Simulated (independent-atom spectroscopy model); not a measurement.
## Microprobe k-ratios of ScTaN₂

Material: ScTaN₂, density 9.77 g/cm³ (from a DFT-relaxed cell). k-ratios are calculated against notional pure-element standards by Monte Carlo with 8000 tracks; absorption is included, secondary fluorescence is not, and H to Be give no line. Absorption of lines under 1 keV comes from tables that are poor there, so their k-ratios are uncertain by tens of per cent; lines near an edge of the matrix are ill-defined too.

Beam 20 keV at normal incidence, take-off angle 40°.

```
 line  mass share (%)  k-ratio  k / mass fraction  escaping fraction  mean depth (nm)
Sc Kα            17.7    0.163               0.92               0.78              270
Ta Lα            71.3    0.632               0.89               0.96              210
 N Kα            11.0   0.0439               0.40               0.13              320
```

Run: 0.93 s of CPU time on 1 thread of Intel(R) Xeon(R) Processor @ 2.60GHz (shared host), peak memory 0.87 GiB. The time includes the standards where they had not yet been cached.
